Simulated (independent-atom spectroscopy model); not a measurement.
X-ray reflectivity of SiC / Si

Simulated: specular X-ray reflectivity by Parratt recursion with Névot-Croce roughness and Henke factors; no beam divergence or background; θ is the grazing angle of incidence, not 2θ. Photon energy 8047.8 eV; layers from the top.

```
layer  density (g/cm³)  thickness (nm)  roughness of its top (nm)
  SiC             2.87            29.8                        0.3
   Si             2.33       substrate                       0.95
```

| θ (°) | log₁₀ R |
| --- | --- |
| 0.08 | 0.00 |
| 0.11 | -0.01 |
| 0.14 | -0.01 |
| 0.17 | -0.01 |
| 0.2 | -0.02 |
| 0.23 | -0.06 |
| 0.26 | -0.38 |
| 0.29 | -1.26 |
| 0.32 | -1.17 |
| 0.35 | -1.45 |
| 0.38 | -1.92 |
| 0.41 | -1.93 |
| 0.44 | -1.92 |
| 0.47 | -2.15 |
| 0.5 | -2.47 |
| 0.53 | -2.51 |
| 0.56 | -2.45 |
| 0.59 | -2.56 |
| 0.62 | -2.82 |
| 0.65 | -2.97 |
| 0.68 | -2.91 |
| 0.71 | -2.91 |
| 0.74 | -3.07 |
| 0.77 | -3.27 |
| 0.8 | -3.31 |
| 0.83 | -3.26 |
| 0.86 | -3.31 |
| 0.89 | -3.47 |
| 0.92 | -3.61 |
| 0.95 | -3.60 |
| 0.98 | -3.58 |
| 1.01 | -3.65 |
| 1.04 | -3.79 |
| 1.07 | -3.88 |
| 1.1 | -3.87 |
| 1.13 | -3.87 |
| 1.16 | -3.94 |
| 1.19 | -4.06 |
| 1.22 | -4.12 |
| 1.25 | -4.11 |
| 1.28 | -4.13 |
| 1.31 | -4.20 |
| 1.34 | -4.30 |
| 1.37 | -4.34 |
| 1.4 | -4.34 |
| 1.43 | -4.37 |
| 1.46 | -4.44 |
| 1.49 | -4.51 |
| 1.52 | -4.55 |
| 1.55 | -4.56 |

The reflectivity stays below one half from 0.26° on. Away from its ends the grid shows 5 minima deeper than 0.02 in log₁₀ R, and log₁₀ R is -4.6 at 1.55°.
